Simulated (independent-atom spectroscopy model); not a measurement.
Simulated: specular X-ray reflectivity by Parratt recursion with Névot-Croce roughness and Henke factors; no beam divergence or background; θ is the grazing angle of incidence, not 2θ. Photon energy 8047.8 eV (λ = 1.5406 Å).

**Question.** A film of MoSe₂ lies on GaAs (density 5.32 g/cm³, roughness 0.48 nm). What thickness, density and surface roughness give this curve?

```tsv
θ (°)	log₁₀ R
0.07	-0.01
0.09	-0.01
0.11	-0.01
0.13	-0.02
0.15	-0.02
0.17	-0.02
0.19	-0.03
0.21	-0.03
0.23	-0.04
0.25	-0.04
0.27	-0.05
0.29	-0.06
0.31	-0.08
0.33	-0.13
0.35	-0.36
0.37	-0.60
0.39	-0.99
0.41	-0.97
0.43	-1.21
0.45	-1.41
0.47	-1.33
0.49	-1.55
0.51	-1.77
0.53	-1.66
0.55	-1.73
0.57	-2.00
0.59	-2.02
0.61	-1.93
0.63	-2.06
0.65	-2.31
0.67	-2.26
0.69	-2.18
0.71	-2.32
0.73	-2.54
0.75	-2.49
0.77	-2.40
0.79	-2.51
0.81	-2.73
0.83	-2.72
0.85	-2.61
0.87	-2.67
0.89	-2.88
0.91	-2.94
0.93	-2.81
0.95	-2.82
0.97	-3.00
0.99	-3.13
1.01	-3.01
1.03	-2.96
1.05	-3.09
1.07	-3.27
1.09	-3.22
1.11	-3.12
1.13	-3.17
1.15	-3.36
1.17	-3.41
1.19	-3.29
1.21	-3.27
1.23	-3.42
1.25	-3.56
```

**Answer.** The curve was made with thickness 47.8 nm, density 6.61 g/cm³ and roughness 0.15 nm. In a fit the fringe spacing fixes the thickness, the fringe contrast, and the critical angle where the film's is the higher one, the density, and the decay at high angle the roughness. Three successive clear minima on this grid, from 0.99° to 1.17°, give λ/(2Δsin θ) ≈ 49 nm without a refraction correction.
